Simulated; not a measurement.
PtW:
```yaml
crystal:
  lattice:
    - [0.00000, 2.60079, 2.60079]
    - [2.60079, 0.00000, 2.60079]
    - [2.60079, 2.60079, 0.00000]
  atoms:
    - { symbol: Pt, position: [0.00000, 0.00000, 0.00000] }
    - { symbol: W, position: [0.50000, 0.50000, 0.50000] }
```

Relaxed with PBEsol. Special points in fractions of this cell's reciprocal vectors: Γ (0.000, 0.000, 0.000); X (0.500, 0.000, 0.500); U (0.625, 0.250, 0.625); K (0.375, 0.375, 0.750); L (0.500, 0.500, 0.500); W (0.500, 0.250, 0.750).

Problem. List the band energies nearest the Fermi level at these points for PBEsol with spin–orbit coupling in a plane-wave PAW code.

Solution. In eV from the Fermi level; about four levels below and three above (degenerate sets whole), none deeper than 8.9 eV; points with the same levels are listed once.

```csv
k,below,above
Γ,-5.74 -5.74 -5.74 -5.74 -5.31 -5.31,1.59 1.59 1.59 1.59
X,-2.73 -2.73 -1.54 -1.54,0.74 0.74 1.07 1.07
U,-0.88 -0.88 -0.15 -0.15,0.46 0.46 0.84 0.84
L,-2.00 -2.00 -1.75 -1.75,0.12 0.12 0.50 0.50
W,-2.97 -2.97 -1.73 -1.73,0.07 0.07 0.12 0.12
```

Space group Fm-3m (rock salt). The start of the workflow was typed in or built on a structure type; neither database checked (COD, Materials Project) lists it. Whether it is the stable phase at ambient conditions was not checked. Symmetry was held in the PBEsol relaxation; of distortions, only those at the zone centre were tested. The run is not spin-polarised. Its formation energy is positive at this level, so the cell may be metastable or incomplete.

Potentials: the earlier of the program's two PAW sets. The files were generated under PBE; for other functionals the program regenerates the frozen cores, and for LDA and PBEsol the local potential too.
